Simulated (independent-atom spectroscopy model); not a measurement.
Calculated by the mixture rule from the Elam, Ravel and Sieber tables (narrow beam). Densities come from database cells, mostly DFT-relaxed, and some compounds are hypothetical. Photon energy 17.48 keV.

**Question.** Order these materials by narrow-beam half-value layer (mm), smallest first.
A. Cs₂InHgCl₆ (4.051 g/cm³)
B. La₃Tl (7.961 g/cm³)
C. CoB₂W₂ (14.516 g/cm³)
D. KTeO₄ (3.896 g/cm³)
E. SmAl₅ (4.127 g/cm³)

**Answer.** C (0.00583), B (0.0127), A (0.0344), E (0.0514), D (0.0822).
